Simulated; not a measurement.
CrB2Mo2: rattling a relaxed structure

It was relaxed at this level from a Materials Project cell.

The calculation used DFT PBE, scalar-relativistic, plane waves, PAW. Settings: cutoff 420 eV, Γ-centred mesh 8×8×12 on the computed 10-atom cell, Gaussian smearing of 0.10 eV; no spin polarisation.

The cell below (10 atoms, space group P4/mbm (No. 127)) is relaxed within its symmetry.

```xyz
10
Lattice="5.8285 0.0000 0.0000 0.0000 5.8285 0.0000 0.0000 0.0000 3.1210" Properties=species:S:1:pos:R:3 pbc="T T T"
Cr    2.9143    2.9143    0.0000
Cr    0.0000    0.0000    0.0000
B     3.5800    0.6658    0.0000
B     2.2485    5.1628    0.0000
B     0.6658    2.2485    0.0000
B     5.1628    3.5800    0.0000
Mo    1.0309    3.9451    1.5605
Mo    4.7977    1.8834    1.5605
Mo    3.9451    4.7977    1.5605
Mo    1.8834    1.0309    1.5605
```

For the test it was strained at random (σ = 1.5 % a component), the atoms were moved at random (σ = 0.05 Å), and all was relaxed again on a coarse 8×4×4 mesh (in the run’s order of axes) with 0.20 eV smearing, with no symmetry imposed.


Problem. What happens?

Solution. It returns, within 1 meV/atom of the unmoved cell on that mesh and with the same symmetry when read at 0.1 Å. No instability shows in this cell; modes of other wave vectors, which need another repeat, aren't tested.

Wall times with 10 atoms in the input, where recorded: PBE single point (2 runs), 5 to 22 s each; PBE cell relaxation (2 runs), 99 s to 1.8 min each. They ran on one thread of Intel Xeon 6975P-C (Granite Rapids). Each time covers all that its run computed. The hosts were shared, so the times are rough. The program was a development build.
